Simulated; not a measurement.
C$_{4}$H:
```
CELL_PARAMETERS angstrom
      2.50463     0.00000     0.00000
     -1.25231     2.16907     0.00000
      0.00000     0.00000    44.00000
ATOMIC_POSITIONS crystal
  C  0.00000 0.00000 0.42359
  C  0.33333 0.66667 0.43476
  C  0.33333 0.66667 0.47043
  C  0.00000 0.00000 0.48227
  C  0.00000 0.00000 0.51773
  C  0.33333 0.66667 0.52957
  C  0.33333 0.66667 0.56524
  C  0.00000 0.00000 0.57641
  H  0.00000 0.00000 0.39857
  H  0.00000 0.00000 0.60143
```
Free-standing layer in the xy plane with vacuum along z and no interaction between images.

In-plane strain on the r²SCAN+D4-relaxed layer, atoms relaxed; the unnamed program at the r²SCAN+D4 level (PAW). Band edges on the k-mesh, from the upper vacuum level. Strained cells keep their symmetry and size, so buckling under compression is not allowed; words on stability below refer to the unstrained layer.

```
strain x / y (%)  ΔE (meV/atom)  tension xx (N/m)  tension yy (N/m)  thickness (Å)  VBM (eV)  CBM (eV)
----------------  -------------  ----------------  ----------------  -------------  --------  --------
-4 / -4                    67.5            -54.37            -54.37           8.94     -2.96     -0.66
-2 / -2                    16.1            -24.78            -24.78           8.93     -3.19     -0.57
-1 / 0                      1.8            -10.85             -0.80           8.93     -3.29     -0.51
0 / 0                       0.0              0.00              0.00           8.93     -3.37     -0.49
1 / 0                         …                 …                 …              …         …         …
2 / 2                         …                 …                 …              …         …         …
4 / 4                      55.5             37.39             37.39           8.92     -3.61     -0.36
```

Q: Complete the blanks.

A: 
- 2 / 2, ΔE (meV/atom): 14.6
- 2 / 2, tension xx (N/m): 20.54
- 2 / 2, tension yy (N/m): 20.54
- 2 / 2, thickness (Å): 8.92
- 2 / 2, VBM (eV): -3.51
- 2 / 2, CBM (eV): -0.42
- 1 / 0, ΔE (meV/atom): 1.7
- 1 / 0, tension xx (N/m): 10.17
- 1 / 0, tension yy (N/m): 0.75
- 1 / 0, thickness (Å): 8.92
- 1 / 0, VBM (eV): -3.37
- 1 / 0, CBM (eV): -0.47

Space group P-6m2 (lonsdaleite (0001) sheet of 4 bilayers). The layer was typed in or built on a layer type; whether it exists free-standing was not checked. The r²SCAN+D4 relaxation kept the symmetry of its start; its stability against distortions is not shown here.

Potentials: the later of the program's two PAW sets.

Edges and masses are those of Kohn–Sham bands, whose gap is no quasiparticle gap.
